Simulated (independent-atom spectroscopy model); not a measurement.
X-ray reflectivity of SiO₂ / SiC / MgO

Simulated: specular X-ray reflectivity by Parratt recursion with Névot-Croce roughness and Henke factors; no beam divergence or background; θ is the grazing angle of incidence, not 2θ. Photon energy 6930.3 eV; layers from the top.

```csv
layer,density (g/cm³),thickness (nm),roughness of its top (nm)
SiO₂,2.19,12.4,0.96
SiC,2.97,52.3,0.94
MgO,3.58,substrate,0.5
```

(θ (°), log₁₀ R): (0.070, 0.00), (0.090, -0.01), (0.110, -0.01), (0.130, -0.01), (0.150, -0.01), (0.170, -0.01), (0.190, -0.02), (0.210, -0.02), (0.230, -0.03), (0.250, -0.04), (0.270, -0.07), (0.290, -0.24), (0.310, -0.55), (0.330, -1.26), (0.350, -2.03), (0.370, -1.47), (0.390, -2.22), (0.410, -1.67), (0.430, -1.63), (0.450, -2.10), (0.470, -1.94), (0.490, -1.85), (0.510, -2.23), (0.530, -2.46), (0.550, -2.26), (0.570, -2.48), (0.590, -3.15), (0.610, -2.96), (0.630, -2.90), (0.650, -3.60), (0.670, -3.69), (0.690, -3.19), (0.710, -3.47), (0.730, -3.87), (0.750, -3.22), (0.770, -3.14), (0.790, -3.50), (0.810, -3.54), (0.830, -3.21), (0.850, -3.25), (0.870, -3.65), (0.890, -3.71), (0.910, -3.45), (0.930, -3.57), (0.950, -4.13), (0.970, -4.20), (0.990, -3.90), (1.010, -4.13), (1.030, -5.32), (1.050, -4.55), (1.070, -4.31), (1.090, -4.85), (1.110, -5.15), (1.130, -4.34), (1.150, -4.32), (1.170, -4.88), (1.190, -4.76), (1.210, -4.30), (1.230, -4.34), (1.250, -4.87)

The reflectivity stays below one half from 0.31° on. Away from its ends the grid shows 13 minima deeper than 0.02 in log₁₀ R, and log₁₀ R is -4.9 at 1.25°. Above the critical angle this step would barely resolve the fastest fringes.
